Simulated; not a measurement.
# Property card for Pt

Pt:
```yaml
crystal:
  lattice:
    - [2.58710, 0.00000, 0.00000]
    - [0.00000, 2.58710, 0.00000]
    - [0.00000, 0.00000, 2.58710]
  atoms:
    - { symbol: Pt, position: [0.00000, 0.00000, 0.00000] }
```

Space group Pm-3m (No. 221), simple cubic; conventional cell a = b = c = 2.5871 Å, α = β = γ = 90.00°.

Method: DFT-PBEsol with PAW potentials. Structure relaxed to zero pressure with the same functional. Other levels are named where they apply.

**Cell and energy**

```yaml
volume_per_atom: 17.32 Å³
density: 18.71 g/cm³
```

**Electronic structure**

```yaml
electronic_character: metallic (no gap)
Density of states at the Fermi level: 1.3 states/eV per atom (mean over ±0.08 eV)
Gap with spin–orbit coupling: none (metallic)
```

**Mechanics**

```yaml
Bulk modulus (Birch–Murnaghan fit): 217 GPa
Pressure derivative B′: 5.2
Elastic constants (relaxed ions, GPa): C11 = 509, C12 = 71.9, C44 = 9.2
mechanical_stability: stable (all eigenvalues of C positive)
```

A made-up cell: these elements were put on the sites of a structure type; neither database checked (COD, Materials Project) lists it. It is not the phase usual at ambient conditions (space group No. 225). The cell was relaxed with PBEsol under the symmetry of its start; its stability against distortions is not shown here. No spin polarisation was allowed. As this level gives no gap, shear constants depend on the k-mesh and smearing (Fermi–Dirac, 0.1 eV here). Spin–orbit coupling is left out wherever it is not named.

Potentials: the earlier of the program's two PAW sets. The files were generated under PBE; for other functionals the program regenerates the frozen cores, and for LDA and PBEsol the local potential too.
